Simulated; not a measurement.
The relaxed structure here is a generated cell of BiB: the first start was made by placing the elements on the sites of a structure type, and the end was not matched to a known phase here, so it may be hypothetical.

A relaxed structure of BiB. Space group R3m (No. 160), AFLOW prototype AB_hR6_160_b_b (B13, as in NiS). Computed with r2SCAN (plane waves to 500 eV, PAW, scalar-relativistic).

```cif
data_B3Bi3
_chemical_formula_sum 'B3 Bi3'
_space_group_name_H-M_alt 'P 1'
_space_group_IT_number 1
_cell_length_a 6.46195
_cell_length_b 6.46195
_cell_length_c 6.46195
_cell_angle_alpha 116.846
_cell_angle_beta 116.846
_cell_angle_gamma 116.846
loop_
_space_group_symop_operation_xyz
  'x, y, z'
loop_
_atom_site_label
_atom_site_type_symbol
_atom_site_fract_x
_atom_site_fract_y
_atom_site_fract_z
_atom_site_occupancy
B1 B 0.03322 0.03322 0.72977 1
B2 B 0.03322 0.72977 0.03322 1
B3 B 0.72977 0.03322 0.03322 1
Bi1 Bi 0.25742 0.25742 0.57573 1
Bi2 Bi 0.25742 0.57573 0.25742 1
Bi3 Bi 0.57573 0.25742 0.25742 1
```

```json
{
 "volume_per_atom": "20.31 Å³",
 "band_gap": "no gap (metallic)",
 "Density of states at the Fermi level": "about 0.40 states/eV/atom (0.05 eV Fermi–Dirac broadening, 14×14×14 k-mesh)",
 "shortest_distances": "B–Bi 2.43 Å; B–B 3.34 Å; Bi–Bi 3.48 Å",
 "k-mesh": "14×14×14"
}
```

Band energies at high-symmetry points (eV from the Fermi level; labels of this space group; no spin-orbit coupling), from −5 eV up to 2.0 eV:

```json
[
 {"point": "Γ", "energies": "-4.49 -0.96 -0.16 -0.16 0.08 0.29 0.29"},
 {"point": "L", "energies": "-4.42 -4.00 -3.33 -3.11 -1.67 -1.09 -0.55 0.44 1.74"},
 {"point": "T", "energies": "-3.92 -3.92 -3.88 -2.61 -2.61 0.42 0.51 0.51 1.14"},
 {"point": "P0", "energies": "-4.03 -3.85 -3.85 -2.85 -2.85 -0.74 0.34 0.34 1.04 2.00"},
 {"point": "P2", "energies": "-4.03 -3.85 -3.85 -2.85 -2.85 -0.74 0.34 0.34 1.04 2.00"},
 {"point": "F", "energies": "-2.76 -2.66 -2.18 -0.83 0.51 0.63 1.54 1.64 1.82"}
]
```

No spin polarisation in the result.

The run could not lose the symmetry of its start: the end is stationary, and may be a saddle point rather than a minimum.
